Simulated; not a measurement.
How far is this SmHfBr from the hull?

Computed with an electronic-structure code, DFT PBE, scalar-relativistic, plane waves, PAW, and for the lanthanide a 4f-in-core norm-conserving potential. No spin polarisation.

Energies over the elements count from the elements' standard structures at the same level, with no fitted energy shifts. The references include crystalline Br.

Temperature and zero-point effects are left out. Weakly bound directions are ill-defined at this level, which has no dispersion term (SmBr3 Cmcm). These runs have no spin–orbit coupling, which can matter for Hf. A magnetic state wasn't ruled out in cells without spin, among them SmHfBr P-6m2. The reference form of Br is held partly by dispersion forces, which this level lacks.

The competitors are the elements and 3 reference phases of this chemical system (from databases or known types: HfBr3, HfBr4, SmBr3), relaxed at the same level; some compounds that the Crystallography Open Database lists (Sm5Br11, Sm6Br13) aren't among them, so the margin is a lower bound.

The candidate was reached from: KZnSb type (P-6m2).

```
Sm Hf Br
1.0
     5.04346    0.00000    0.00000
    -2.52173    4.36777    0.00000
     0.00000    0.00000    3.47924
Sm Hf Br
1 1 1
Direct
  0.00000 0.00000 0.00000
  0.33333 0.66667 0.50000
  0.66667 0.33333 0.50000
```

The lowest competing mixture at this composition:

| phase | space group | source | share of atoms | ΔE_f (eV/atom) |
| --- | --- | --- | --- | --- |
| Sm | - | element | 0.2222 | 0.000 |
| Hf | - | element | 0.3333 | -0.0012 |
| SmBr3 | Cmcm (No. 63) | Materials Project | 0.4444 | -1.891 |

The lowest database cell of Hf (-0.0012) lies slightly below the reference, hence the non-zero entry.

Question: What are the hull's energy here, the candidate's formation energy and its margin?

Answer: The hull lies at -0.841 eV/atom, the weighted sum of the last column. The candidate has 0.047 eV/atom, which is at least 0.89 eV/atom above it. The candidate matches no cell in the subsets of the Crystallography Open Database and the Materials Project at hand. A phase this far over the hull is unlikely to be made.

The lanthanide is trivalent by construction, without f bands, f moments or other valences. The reference runs of the other elements, and any phases without the lanthanide, used 420 eV, which shifts energies against them by under 10 meV/atom. The lanthanide's reference is the lowest of its hcp, dhcp and fcc cells.
